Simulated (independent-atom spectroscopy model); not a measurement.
Angle-resolved photoemission from 2 nm Bi₂Se₃ on GaAs

Calculated: angle-resolved photoelectron peak ratio of a uniform film on a substrate, with effective attenuation lengths from TPP-2M inelastic mean free paths (nominal band gaps) corrected for elastic scattering by the single-scattering albedo, Dirac-Hartree-Slater cross sections, magic-angle geometry in the dipole approximation. Angles are from the surface normal. Film Bi₂Se₃ (6.55 g/cm³) on GaAs (5.32 g/cm³), photon energy 1486.7 eV, peaks Bi 4f7/2 (film) and Ga 2p3/2 (substrate).

Attenuation lengths: 2.28 nm for the film peak in the film, 0.884 nm for the substrate peak in the film and 0.826 nm in the substrate.

The ratio is R = R∞·[1 − exp(−d/(L_f cos θ))]/exp(−d/(L_s cos θ)), with L_f and L_s the first two lengths and R∞ = 0.9672 the ratio of the bulk signals, which holds the third.

```tsv
emission angle (°)	film/substrate ratio
0	5.44
10	5.68
20	6.53
30	8.41
40	12.7
45	16.9
50	24.4
55	39.2
```
